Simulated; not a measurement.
**Property card for LiInP2Se6**

LiInP2Se6:
```
CELL_PARAMETERS angstrom
      6.36894     0.00000     0.00000
     -3.18447     5.51566     0.00000
      0.00000     0.00000    13.25409
ATOMIC_POSITIONS crystal
  Li 0.00000 0.00000 0.25000
  Li 0.00000 0.00000 0.75000
  In 0.33333 0.66667 0.75000
  In 0.66667 0.33333 0.25000
  P  0.66667 0.33333 0.66522
  P  0.33333 0.66667 0.33478
  P  0.66667 0.33333 0.83478
  P  0.33333 0.66667 0.16522
  Se 0.67139 0.67792 0.11897
  Se 0.32861 0.32208 0.88103
  Se 0.32208 0.99347 0.11897
  Se 0.67792 0.00653 0.88103
  Se 0.00653 0.32861 0.11897
  Se 0.99347 0.67139 0.88103
  Se 0.32208 0.32861 0.38103
  Se 0.67792 0.67139 0.61897
  Se 0.00653 0.67792 0.38103
  Se 0.99347 0.32208 0.61897
  Se 0.67139 0.99347 0.38103
  Se 0.32861 0.00653 0.61897
```

Space group P-31c (No. 163); conventional cell a = 6.369 Å, b = 6.369 Å, c = 13.254 Å, α = 90.00°, β = 90.00°, γ = 120.00°.

Method: PBE+D3(BJ) in a plane-wave PAW code. Structure relaxed to zero pressure with the same functional. Other levels are named where they apply.

### Cell and energy

```yaml
volume_per_atom: 23.28 Å³
density: 4.69 g/cm³
Formation energy from the elements (no fitted shifts): -0.42 eV/atom
```

### Electronic structure

```yaml
band_gap: 1.11 eV (indirect)
valence_band_maximum: on the K–H2 line, 25 % of the way from K (k = 0.323, 0.339, -0.125 in fractions of the reciprocal vectors)
conduction_band_minimum: at Γ
smallest_direct_gap_on_the_standard_path: 1.28 eV
electron_effective_mass: 0.15, 0.15, 10 mₑ (principal values)
```

### Mechanics

```yaml
Bulk modulus (Birch–Murnaghan fit): 21.8 GPa
Pressure derivative B′: 9.3
```

The start of the workflow was typed in or built on a structure type; neither database checked (COD, Materials Project) lists it. Its standing as an ambient phase is unchecked. Symmetry was held in the PBE+D3(BJ) relaxation; its stability against distortions is not shown here. The volume moved by -20 % from the start of the relaxation. The references are the lowest solids computed at this level, not always the standard phases. Scalar-relativistic: spin–orbit coupling is off unless named, which matters more the heavier the elements.

Potentials: the later of the program's two PAW sets.
